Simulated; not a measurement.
A run. Input:

Input:
```yaml
crystal:
  lattice:
    - [3.7692764367, -2.2797716275, 0.0]
    - [3.7692764367, 2.2797716275, 0.0]
    - [0.0, 0.0, 4.4473997836]
  atoms:
    - { symbol: Ga, position: [0.9911429342, 0.3340588073, 0.25] }
    - { symbol: Ga, position: [0.0088570658, 0.6659411927, 0.75] }
    - { symbol: Ga, position: [0.3340588073, 0.9911429342, 0.75] }
    - { symbol: Ga, position: [0.6659411927, 0.0088570658, 0.25] }
kpoints:
  mp_grid: { grid: [11, 11, 9] }
basis: { xc_grid: 2 }
hamiltonian:
  xc: lda
  pseudopotentials: { kind: paw }
scf:
  occupations: { method: gaussian, width: 0.1 }
relax:
  f_tol: 0.01
  max_steps: 60
  cell: { stress_tol: 0.015 }
output: { eigenvalues: true }
```

Output (shortened):

```
Pseudopotential: Ga, paw, valence charge 13
Functional definition: SPW92
Crystal: 4 atoms, lattice volume = 76.434 Å³
Basis set: ecut = 420 eV, 1517 PW (Γ), exchange–correlation on 60×60×60 points (8 copies of the dense FFT grid, shifted against one another)
Bands: 32, of which v1, the nominal top of the filled ones, is band 26 counted from 1 (25 counted from 0)
Symmetry: 8 space group operations
Space group: Cmcm (ITA 63), of the structure as read, at distance tolerance 4.2e-5 Å
k-points: 180 of 1089
SCF 1 converged in 8 iterations: F = -14827.848474 eV  dr2 = 7.46e-9
relax step   1: F+E_penalty+E_count = -14827.84847445 eV  Δ(F+E_penalty+E_count) = +0.000e0 eV  max|allowed force component| = 1.563e-2 eV/Å  Δτ_max = 0.0000 Å  P = +0.111 GPa  Ω = 76.434 Å³  (8 SCF iters, dr2 threshold 1.00e-7 eV, accepted)
Crystal: 4 atoms, lattice volume = 76.509 Å³
SCF 2 converged in 5 iterations: F = -14827.850757 eV  dr2 = 2.70e-7
relax step   2: F+E_penalty+E_count = -14827.85075740 eV  Δ(F+E_penalty+E_count) = -2.283e-3 eV  max|allowed force component| = 4.808e-3 eV/Å  Δτ_max = 0.0035 Å  P = +0.004 GPa  Ω = 76.509 Å³  energy of the carried Pulay correction = -1.296e-5 eV  (5 SCF …
Crystal: 4 atoms, lattice volume = 76.257 Å³
SCF 3 converged in 6 iterations: F = -14827.851440 eV  dr2 = 7.37e-8
relax step   3: F+E_penalty+E_count = -14827.85144013 eV  Δ(F+E_penalty+E_count) = -6.827e-4 eV  max|allowed force component| = 3.198e-2 eV/Å  Δτ_max = 0.0043 Å  P = +0.218 GPa  Ω = 76.257 Å³  energy of the carried Pulay correction = +3.051e-5 eV  (6 SCF …
Crystal: 4 atoms, lattice volume = 76.498 Å³
SCF 4 converged in 5 iterations: F = -14827.851757 eV  dr2 = 2.14e-7
relax step   4: F+E_penalty+E_count = -14827.85175700 eV  Δ(F+E_penalty+E_count) = -3.169e-4 eV  max|allowed force component| = 3.956e-2 eV/Å  Δτ_max = 0.0105 Å  P = +0.098 GPa  Ω = 76.498 Å³  energy of the carried Pulay correction = -1.107e-5 eV  (5 SCF …
Crystal: 4 atoms, lattice volume = 76.630 Å³
SCF 5 converged in 5 iterations: F = -14827.852036 eV  dr2 = 4.22e-8
relax step   5: F+E_penalty+E_count = -14827.85203633 eV  Δ(F+E_penalty+E_count) = -2.793e-4 eV  max|allowed force component| = 5.657e-3 eV/Å  Δτ_max = 0.0041 Å  P = -0.044 GPa  Ω = 76.630 Å³  energy of the carried Pulay correction = -3.366e-5 eV  (5 SCF …
Crystal: 4 atoms, lattice volume = 76.575 Å³
SCF 6 converged in 4 iterations: F = -14827.852060 eV  dr2 = 4.85e-9
relax step   6: F+E_penalty+E_count = -14827.85205998 eV  Δ(F+E_penalty+E_count) = -2.365e-5 eV  max|allowed force component| = 4.170e-4 eV/Å  Δτ_max = 0.0005 Å  P = -0.001 GPa  Ω = 76.575 Å³  energy of the carried Pulay correction = -2.418e-5 eV  (4 SCF …
Crystal: 4 atoms, lattice volume = 76.575 Å³
Basis set: ecut = 420 eV, 1517 PW (Γ), exchange–correlation on 60×60×64 points (8 copies of the dense FFT grid, shifted against one another)
SCF 7 converged in 7 iterations: F = -14827.852101 eV  dr2 = 1.99e-13
relax step   7: F+E_penalty+E_count = -14827.85210144 eV  Δ(F+E_penalty+E_count) = -4.146e-5 eV  max|allowed force component| = 4.021e-4 eV/Å  Δτ_max = 0.0000 Å  P = -0.001 GPa  Ω = 76.575 Å³  stress off target by 3.80e-3 GPa  SCF on the basis re-selected at …
SCF converged after 7 iterations
Free energy (F): -14827.852101 eV
Harris-Foulkes:  -14827.852101 eV  (|F-HF|=0.00e0)
Internal energy: -14827.848237 eV  (E = F + TS)
E sigma→0 (E₀):  -14827.850169 eV
Entropy (-TS):   -0.003864 eV (-0.966 meV/atom)
Fermi energy:    8.927580 eV
--- Per-component energies (eV) ---
  E_band       = -189.105563
  E_kinetic    = 465.663458
  E_local      = -7677.579981  (includes V_loc(G=0)·N_el)
  E_nonlocal   = 1697.567426
  E_hartree    = 3599.750305
  E_xc         = -278.324722
  E_vxc        = -237.876922  (∫ρ·V_xc dr)
  E_paw        = -7640.024185  (= ΣΔE_a)
  E_vpaw       = -1636.379643  (= ΣTr[D̂ρ^β])
  E_aug_tail   = -0.000493  (compensation charges beyond the density's cutoff)
  E_ewald      = -5001.813967
  E_core_change = 6.913920  (= ΣΔE_core)
  E_smearing   = -0.003864  (= −TS)
  E_closure    =  0.000000  (closes the sum)
  Σ components = -14827.852101   (vs F -14827.852101, Δ=0.00e0)
--- Forces (eV/Å), atoms counted from 1 ---
  atom   1  Ga     0.00000703     0.00040213     0.00000000
  atom   2  Ga    -0.00000703    -0.00040213     0.00000000
  atom   3  Ga     0.00000703    -0.00040213     0.00000000
  atom   4  Ga    -0.00000703     0.00040213     0.00000000
  max |Σ_I F_I| component: 5.55e-17 eV/Å
--- Stress (GPa, compression-positive) ---
       -0.003803       0.000000       0.000000
        0.000000       0.001807       0.000000
        0.000000       0.000000       0.000002
  P = ⅓ Tr σ = -0.0007 GPa (-0.007 kbar)
--- Band table (eV; the first three rows and the last of 180) ---
  k-point 0: bands = ["-6.2972", "-6.2729", "-6.2532", "-6.2124", "-6.1276", "-6.1138", "-6.1094", "-6.0989", "-6.0358", "-6.0224", "-5.9908", "-5.9836", "-5.9621", "-5.9533", "-5.9190", "-5.8231", "-5.8186", "-5.8001", "-5.7778", "-5.7243", "-2.3741", …
  k-point 1: bands = ["-6.2998", "-6.2738", "-6.2359", "-6.2165", "-6.1312", "-6.1141", "-6.1084", "-6.0986", "-6.0599", "-6.0133", "-5.9919", "-5.9689", "-5.9561", "-5.9504", "-5.9212", "-5.8293", "-5.8264", "-5.7902", "-5.7886", "-5.7195", "-2.2815", …
  k-point 2: bands = ["-6.2985", "-6.2732", "-6.2275", "-6.1961", "-6.1383", "-6.1362", "-6.0995", "-6.0973", "-6.0806", "-6.0048", "-5.9922", "-5.9506", "-5.9433", "-5.9403", "-5.9270", "-5.8447", "-5.8398", "-5.8180", "-5.7698", "-5.7108", "-2.0027", …
  k-point 179: bands = ["-6.3255", "-6.3125", "-6.2740", "-6.2518", "-6.2273", "-6.2093", "-6.1614", "-6.1447", "-6.0395", "-6.0205", "-5.9755", "-5.9707", "-5.9329", "-5.8792", "-5.8291", "-5.7989", "-5.7561", "-5.7462", "-5.6881", "-5.6810", "0.9245", …
--- Relaxed structure (6 steps of the walk, 6 accepted, 1 SCFs on fresh bases) ---
  F+E_penalty+E_count = -14827.85210144 eV   max|allowed force component| = 4.021e-4 eV/Å   (the final SCF, on the basis selected at the relaxed cell)
  cell:  # Å, volume = 76.5746 Å³
    - [3.769303428061106, -2.2557384968220004, -2.6186734667252793e-18]
    - [3.769303428061106, 2.2557384968220004, -2.61867346672527e-18]
    - [-3.089794024083138e-18, 0.0, 4.5030287171365595]
  atoms:
    - { symbol: Ga, position: [0.9912677164244112, 0.33386346664156524, 0.25] }
    - { symbol: Ga, position: [0.008732283575588862, 0.6661365333584346, 0.7500000000000001] }
    - { symbol: Ga, position: [0.33386346664156524, 0.9912677164244112, 0.7500000000000001] }
    - { symbol: Ga, position: [0.6661365333584346, 0.008732283575588862, 0.25] }
```

Cost: very roughly 2.9 core-minutes on shared cores.

The first step of the workflow began from a Materials Project structure, measured or hypothetical; the Crystallography Open Database files this formula in space group No. 63, but the cells were not matched. It is not the phase usual at ambient conditions (space group No. 64). Symmetry was held in the LDA relaxation; its stability against distortions is not shown here. Spin–orbit coupling is left out wherever it is not named.

Potentials: the later of the program's two PAW sets.

The program is a plane-wave DFT code.
